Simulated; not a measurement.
AlRu (rock salt), relaxed and computed with several functionals (plane waves, PAW).

```csv
functional,a (Å),ΔH_f (eV/atom),B₀ by P(V) fit (GPa)
PBEsol,4.930,0.22,156
PBE,4.982,0.15,144
r²SCAN,4.937,0.16,155
```

Typed or built starts, not in the databases checked: AlRu, rock salt. Unstable at this level: AlRu, rock salt with PBEsol; AlRu, rock salt with r²SCAN. All cells were relaxed under the symmetry of their starts (and spin orders); stability against distortions was not tested throughout. Rows with no word on spin ran without spin polarisation. Spin–orbit coupling is left out wherever it is not named.

Potentials: the earlier of the program's two PAW sets. The files were generated under PBE; for other functionals the program regenerates the frozen cores, and for LDA and PBEsol the local potential too.

The program is a plane-wave DFT code.

Formation energies count from the lowest solids of the elements computed at the same level, not from gases.
